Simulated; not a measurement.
## What DFT gives for GaC

```xyz
12
Lattice="1.6579 2.7989 0.0222 -1.7015 2.8241 -0.0032 0.1243 0.0538 16.5175" Properties=species:S:1:pos:R:3 pbc="T T T"
Ga   -0.0651    5.4890    0.0321
Ga   -1.6091    2.8942    8.3412
Ga   -0.0788    1.8376    2.7762
Ga   -0.0625    3.8319   11.0338
Ga   -0.1550    3.6472    5.6048
Ga   -0.0438    1.9984   13.9494
C     0.1940    1.7496    0.7732
C    -0.0263    3.5193    8.9893
C    -0.0708    3.8068    3.3015
C    -0.0360    2.0078   11.7806
C     1.6750    2.8409    6.2174
C     1.6773    2.8416   14.5511
```

Level: PBEsol, no spin polarisation; 420 eV; 6×6×1 Γ-centred mesh; fermi-dirac occupations (width 0.1 eV); the program, fixed geometry.

(1) What is the formation energy?

(2) Describe some of the short contacts.

(3) Which atom feels the largest force, and which way?

(4) Metal or insulator?

(5) What does the stress say?

Origin: a known structure type with other elements, at an estimated volume, so it need not be a known compound. Caveats: many states at the Fermi level without spin polarisation, so a magnetic state may lie lower; the k mesh is coarse if the cell is a metal; atoms or cell far from equilibrium.

Results:

(1) 1.08 eV an atom against the elements' usual phases (free molecules for gases, crystals otherwise, with no correction for O₂ or N₂), so at this geometry it isn't bound against them. Relaxing would lower it.

(2) Ga–C at 1.81 Å: least valence density 0.98 e/Å³ and ELF 0.53 there. These are pseudo-fields; inside the PAW spheres they differ from the all-electron ones.

(3) The largest is on Ga5: 3.07 eV/Å, components (2.59, 1.36, -0.95). It makes 179° with the line to a nearest neighbour, C11 at 1.81 Å, pointing away from it.

(4) It is a metal, with about 7.7 states/eV a cell as the mean within 0.25 eV of the Fermi level, mostly C p (78 %) and Ga p (17 %).

(5) The pressure is -1.1 GPa (compression positive), so with the atoms held at these fractions the cell would first shrink; the forces are large, so a full relaxation may end otherwise. The principal stresses -7.8, -4.6, 9.1 GPa differ, so its shape would change too.

Timing: the run behind this (12 atoms in its input) needed 2.6 min of wall time on one thread (processor not recorded). Launch command: `dft run input.yaml --threads 1 --pin off --max-ram 2560MiB --backend cpu --events-out ev --progress --plain --runs-dir out`. The program was a development build.
